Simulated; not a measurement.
Sb₂Te₃:
```yaml
crystal:
  lattice:
    - [2.16881, 1.25216, 10.46664]
    - [-2.16881, 1.25216, 10.46664]
    - [0.00000, -2.50432, 10.46664]
  atoms:
    - { symbol: Sb, position: [0.60329, 0.60329, 0.60329] }
    - { symbol: Sb, position: [0.39671, 0.39671, 0.39671] }
    - { symbol: Te, position: [0.78429, 0.78429, 0.78429] }
    - { symbol: Te, position: [0.21571, 0.21571, 0.21571] }
    - { symbol: Te, position: [0.00000, 0.00000, 0.00000] }
```

Relaxed with PBE. Special points in fractions of this cell's reciprocal vectors: Γ (0.000, 0.000, 0.000); T (0.500, 0.500, 0.500); H2 (0.824, 0.176, 0.500); H0 (0.500, -0.176, 0.176); L (0.500, 0.000, 0.000); S0 (0.338, -0.338, 0.000); S2 (0.662, 0.000, 0.338); F (0.500, 0.000, 0.500).

Task: List the band energies nearest the valence-band maximum at these points for PBE in a plane-wave PAW code.

Result: In eV from the valence-band maximum; about four levels below and three above (degenerate sets whole), none deeper than 8.9 eV; points with the same levels are listed once.

```
k                          below           above
--  ----------------------------  --------------
Γ   -1.74 -1.74 -1.03 -1.03 0.00  0.19 0.57 0.57
T        -1.16 -1.16 -1.15 -0.55  0.60 0.82 0.82
H2       -2.83 -1.85 -1.00 -0.73  1.13 1.44 2.23
L        -2.89 -2.09 -1.14 -0.62  0.51 1.11 2.33
S0       -3.05 -1.80 -1.12 -0.70  1.06 1.81 1.93
F        -2.04 -1.74 -1.46 -1.10  0.88 1.20 1.69
```

Space group R-3m. The PBE relaxation kept the symmetry of its start. A crystal of weakly bound layers computed without a dispersion correction: the cell and the soft elastic constants depend strongly on that. Spin–orbit coupling is left out wherever it is not named.

Potentials: the earlier of the program's two PAW sets.
